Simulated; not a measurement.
A starting guess for BeSnN2:

```xyz
4
Lattice="1.5515 0.8958 5.9837 -1.5515 0.8958 5.9837 0.0000 -1.7915 5.9837" Properties=species:S:1:pos:R:3 pbc="T T T"
Sn     0.0000     0.0000     8.9756
Be     0.0000     0.0000     0.0000
N      0.0000     0.0000    16.0161
N      0.0000     0.0000     1.9350
```

Question: What pressure and largest force component does PBE in a plane-wave PAW code find here?

Answer: 12.5 GPa and 5.64 eV/Å.

Question: Cell and atoms are relaxed under the start's symmetry. What changes?

Answer: The volume grows by 1.5 % and the energy changes by -749 meV/atom; space group R-3m. Structure at the end of this first relaxation, on a 9×9×9 k-mesh:
```xyz
4
Lattice="1.6649 0.9612 5.2767 -1.6649 0.9612 5.2767 0.0000 -1.9225 5.2767" Properties=species:S:1:pos:R:3 pbc="T T T"
Sn     0.0000     0.0000     7.9151
Be     0.0000     0.0000     0.0000
N      0.0000     0.0000    14.2989
N      0.0000     0.0000     1.5313
```

The start of the workflow was typed in or built on a structure type; neither database checked (COD, Materials Project) lists it. Its standing as an ambient phase is unchecked. Symmetry was held in the PBE relaxation; its stability against distortions is not shown here. Spin–orbit coupling is left out wherever it is not named.

Potentials: the earlier of the program's two PAW sets.
